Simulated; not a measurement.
Input and command of a plane-wave DFT calculation:

```yaml
crystal:
  lattice:
    - [0.0, 6.4802727062, 6.4802727062]
    - [6.4802727062, 0.0, 6.4802727062]
    - [6.4802727062, 6.4802727062, 0.0]
  atoms:
    - { symbol: Rb, position: [0.75, 0.75, 0.75] }
    - { symbol: Rb, position: [0.25, 0.25, 0.25] }
    - { symbol: Rb, position: [0.5, 0.5, 0.5] }
    - { symbol: Tl, position: [0.0, 0.0, 0.0] }
    - { symbol: I, position: [0.7792105276, 0.2207894724, 0.2207894724] }
    - { symbol: I, position: [0.2381498529, 0.2381498529, 0.7618501471] }
    - { symbol: I, position: [0.2207894724, 0.7792105276, 0.7792105276] }
    - { symbol: I, position: [0.2381498529, 0.7618501471, 0.2381498529] }
    - { symbol: I, position: [0.7618501471, 0.2381498529, 0.7618501471] }
    - { symbol: I, position: [0.7618501471, 0.7618501471, 0.2381498529] }
basis:
  ecutwfc: 420
kpoints:
  mp_grid: { grid: [4, 4, 4] }
hamiltonian:
  xc: pbe
scf:
  occupations: { method: gaussian, width: 0.05 }
output:
  forces: true
  stress: true
  eigenvalues: true
```

```bash
dft run input.yaml --threads 2 --pin off --max-ram 5120MiB --backend cpu --events-out ev --progress --plain --runs-dir out
```

Processor: Arm Neoverse V1, 2 threads, on a host shared with other jobs.

Estimate time, memory and problem size.

About 21 s on 2 threads of Arm Neoverse V1, on a shared host, peak memory 1.1 GiB. It solves 86 bands at 13 k points (the mesh reduced by the symmetry that the task leaves, which can be less than the crystal's) with about 10777 plane waves, in 7 SCF iterations.
